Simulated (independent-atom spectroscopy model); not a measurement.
**Ion backscattering of NdZn**

Material: NdZn, density 7.118 g/cm³ (from a cell in the Crystallography Open Database). Calculated for a thin film: kinematic factor at the mean atomic weight, Rutherford cross section in the laboratory frame with L'Ecuyer screening, area = atoms × cross section. Energy loss, isotope splitting and nuclear resonances are left out, resolution is ideal, and atoms about as light as the ion give no peak.

Conditions: 2 MeV ⁴He ions, scattering angle 150°.

```
energy (keV)  assignment  relative intensity  kinematic factor  cross section (b/sr)
        1591          Zn                25.0            0.7955                  1.32
        1803          Nd               100.0            0.9016                  5.29
```
